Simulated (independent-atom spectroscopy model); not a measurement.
Calculated: specular X-ray reflectivity by Parratt recursion with Névot-Croce roughness and Henke factors; no beam divergence or background; θ is the grazing angle of incidence, not 2θ. Photon energy 10000 eV (λ = 1.2398 Å).

Problem. A film of CuO lies on InP (density 4.81 g/cm³, roughness 0.61 nm). What thickness, density and surface roughness give this curve?

| θ (°) | log₁₀ R |
| --- | --- |
| 0.08 | -0.02 |
| 0.11 | -0.04 |
| 0.14 | -0.05 |
| 0.17 | -0.06 |
| 0.2 | -0.08 |
| 0.23 | -0.12 |
| 0.26 | -0.21 |
| 0.29 | -0.57 |
| 0.32 | -0.96 |
| 0.35 | -1.23 |
| 0.38 | -1.64 |
| 0.41 | -1.58 |
| 0.44 | -1.85 |
| 0.47 | -2.21 |
| 0.5 | -2.10 |
| 0.53 | -2.20 |
| 0.56 | -2.59 |
| 0.59 | -2.64 |
| 0.62 | -2.53 |
| 0.65 | -2.75 |
| 0.68 | -3.11 |
| 0.71 | -3.00 |
| 0.74 | -2.95 |
| 0.77 | -3.21 |
| 0.8 | -3.52 |
| 0.83 | -3.35 |
| 0.86 | -3.33 |
| 0.89 | -3.62 |
| 0.92 | -3.88 |
| 0.95 | -3.69 |
| 0.98 | -3.68 |
| 1.01 | -3.98 |
| 1.04 | -4.23 |
| 1.07 | -4.03 |
| 1.1 | -4.02 |
| 1.13 | -4.33 |
| 1.16 | -4.58 |
| 1.19 | -4.37 |
| 1.22 | -4.35 |
| 1.25 | -4.65 |
| 1.28 | -4.92 |
| 1.31 | -4.71 |
| 1.34 | -4.68 |
| 1.37 | -4.97 |
| 1.4 | -5.27 |
| 1.43 | -5.06 |
| 1.46 | -5.01 |
| 1.49 | -5.28 |
| 1.52 | -5.62 |
| 1.55 | -5.41 |

Solution. The curve was made with thickness 28.6 nm, density 6.28 g/cm³ and roughness 0.63 nm. In a fit the fringe spacing fixes the thickness, the fringe contrast, and the critical angle where the film's is the higher one, the density, and the decay at high angle the roughness. Three successive clear minima on this grid, from 1.28° to 1.52°, give λ/(2Δsin θ) ≈ 30 nm without a refraction correction.
